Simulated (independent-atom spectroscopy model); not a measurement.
TbCoGe₂: X-ray fluorescence

Material: TbCoGe₂, density 8.605 g/cm³ (from a DFT-relaxed cell). Calculated with the Sherman equation for a thick sample under monochromatic light: primary fluorescence only, ideal detector. Only a fixed set of main lines is modelled (Kα, Kβ; from Sc Lℓ, Lη, Lα, Lβ1-4,6,15, Lγ1-3; from Gd Mα and Mβ, which are rough), and Siegbahn partners within 80 eV are merged at their weighted mean. Lines under 1 keV or 0.3 % are left out.

Conditions: 59.54 keV photons, incidence 45°, take-off 45° from the surface.

| energy (keV) | assignment | relative intensity | depth (μm) |
| --- | --- | --- | --- |
| 6.269 | Tb Lα1,2 | 1.2 | 4.9 |
| 6.977 | Tb Lβ1 | 0.89 | 6.4 |
| 7.367 | Tb Lβ2,15 | 0.31 | 7.3 |
| 9.876 | Ge Kα1,2 | 0.92 | 4.6 |
| 43.744 | Tb Kα2 | 54.7 | 72 |
| 44.482 | Tb Kα1 | 100.0 | 73 |
| 50.228 | Tb Kβ3 | 12.0 | 83 |
| 50.384 | Tb Kβ1 | 23.3 | 83 |
| 51.702 | Tb Kβ2 | 8.2 | 85 |

The depth is the 1/e sampling depth of each line in this geometry.

No peak is listed for Co: its lines are not excited, lie outside the range or fall under the cut.
